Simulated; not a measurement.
An input:

Input:
```yaml
crystal:
  lattice:
    - [4.8890286692, 0.0, 0.0]
    - [-2.4445143346, 4.2340230274, 0.0]
    - [0.0, 0.0, 3.9042925411]
  atoms:
    - { symbol: Co, position: [0.1665051107, 0.3330102213, 0.75] }
    - { symbol: Co, position: [0.8334948893, 0.6669897787, 0.25] }
    - { symbol: Co, position: [0.8334948893, 0.1665051107, 0.25] }
    - { symbol: Co, position: [0.1665051107, 0.8334948893, 0.75] }
    - { symbol: Co, position: [0.6669897787, 0.8334948893, 0.75] }
    - { symbol: Co, position: [0.3330102213, 0.1665051107, 0.25] }
    - { symbol: Si, position: [0.6666666667, 0.3333333333, 0.75] }
    - { symbol: Si, position: [0.3333333333, 0.6666666667, 0.25] }
kpoints:
  mp_grid: { grid: [10, 10, 11] }
basis: { xc_grid: 2 }
hamiltonian:
  xc: pbesol
  pseudopotentials: { kind: paw }
scf:
  occupations: { method: gaussian, width: 0.05 }
relax:
  f_tol: 0.002
  max_steps: 60
  cell: { stress_tol: 0.03 }
output: { eigenvalues: true }
```

Task: How many symmetry operations and irreducible k-points will the run report?

Result: 24 operations, 84 of 1100 k-points.

Task: With a cutoff of 420 eV, how many plane waves at Γ?

Result: 1603.

It took roughly 110 core-seconds on shared server cores.

Space group P6_3/mmc. The first step of the workflow began from a Materials Project structure, measured or hypothetical; the Crystallography Open Database copy checked does not list it. Whether it is the stable phase at ambient conditions was not checked. The PBEsol relaxation kept the symmetry of its start; its stability against distortions is not shown here. The run is not spin-polarised.

Potentials: the later of the program's two PAW sets.

The program is a plane-wave DFT code.
